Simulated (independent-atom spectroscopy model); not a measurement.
## Electron backscattering and penetration of TcS₂

Material: TcS₂, density 4.723 g/cm³ (from a DFT-relaxed cell). Monte Carlo simulation with 6000 electron tracks, free-atom Dirac elastic cross sections and the Joy-Luo stopping power; no straggling, secondaries or channelling.

Beam tilt 30° from the normal.

| beam (keV) | backscatter coefficient | mean exit energy / beam energy | depth holding 99 % of tracks (nm) | median deposition depth (nm) | radius holding 90 % of exits (nm) |
| --- | --- | --- | --- | --- | --- |
| 2 | 0.34 | 0.69 | 51 | 15 | 27 |
| 5 | 0.34 | 0.70 | 200 | 59 | 110 |
| 30 | 0.37 | 0.71 | 3600 | 1100 | 2200 |

Run: 1.2 s of CPU time on 1 thread of Intel(R) Xeon(R) Processor @ 2.60GHz (shared host), peak memory 0.87 GiB.
